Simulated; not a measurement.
With plane-wave PAW PBE, CuCl in the wurtzite structure (P6_3mc) relaxes to a = 3.819 Å, c = 6.320 Å. Cu has 4 nearest neighbours from 2.33 Å (tetrahedral); Cl has 4 nearest neighbours from 2.33 Å (tetrahedral). Its formation energy from the elements is -0.38 eV/atom, with no fitted shifts.

It is gapped at this level: 0.56 eV (direct). The valence maximum lies at Γ and the conduction minimum at Γ. The electron mass is 0.21, 0.23, 0.23 mₑ (principal values).

An equation-of-state fit gives a bulk modulus of 47.8 GPa.

The workflow started from an entry of the Crystallography Open Database (COD), which files this formula under 2 space groups. It is not the phase usual at ambient conditions (space group No. 216). The cell was relaxed with PBE under the symmetry of its start; its stability against distortions is not shown here. No spin polarisation was allowed. The references are the lowest solids computed at this level, not always the standard phases (solids in place of the gases).

Potentials: the later of the program's two PAW sets.
